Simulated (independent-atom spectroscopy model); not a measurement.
Simulated: specular X-ray reflectivity by Parratt recursion with Névot-Croce roughness and Henke factors; no beam divergence or background; θ is the grazing angle of incidence, not 2θ. Photon energy 10000 eV (λ = 1.2398 Å).

Task: A film of ZnSe lies on InP (density 4.81 g/cm³, roughness 0.78 nm). What thickness, density and surface roughness give this curve?

(θ (°), log₁₀ R): (0.070, -0.02), (0.090, -0.03), (0.110, -0.04), (0.130, -0.04), (0.150, -0.06), (0.170, -0.07), (0.190, -0.10), (0.210, -0.15), (0.230, -0.38), (0.250, -0.82), (0.270, -1.00), (0.290, -1.29), (0.310, -1.38), (0.330, -1.65), (0.350, -1.67), (0.370, -1.86), (0.390, -2.01), (0.410, -2.01), (0.430, -2.20), (0.450, -2.29), (0.470, -2.29), (0.490, -2.47), (0.510, -2.54), (0.530, -2.53), (0.550, -2.68), (0.570, -2.76), (0.590, -2.73), (0.610, -2.86), (0.630, -2.96), (0.650, -2.93), (0.670, -3.01), (0.690, -3.14), (0.710, -3.11), (0.730, -3.15), (0.750, -3.29), (0.770, -3.28), (0.790, -3.29), (0.810, -3.41), (0.830, -3.45), (0.850, -3.42), (0.870, -3.51), (0.890, -3.59), (0.910, -3.56), (0.930, -3.61), (0.950, -3.71), (0.970, -3.70), (0.990, -3.71), (1.010, -3.80), (1.030, -3.83), (1.050, -3.82), (1.070, -3.89), (1.090, -3.95), (1.110, -3.93), (1.130, -3.97), (1.150, -4.04), (1.170, -4.05), (1.190, -4.06), (1.210, -4.12), (1.230, -4.15), (1.250, -4.15)

Result: The curve was made with thickness 51.8 nm, density 4.59 g/cm³ and roughness 0.11 nm. In a fit the fringe spacing fixes the thickness, the fringe contrast the density (the film is lighter than the substrate, whose critical angle can dominate), and the decay at high angle the roughness.
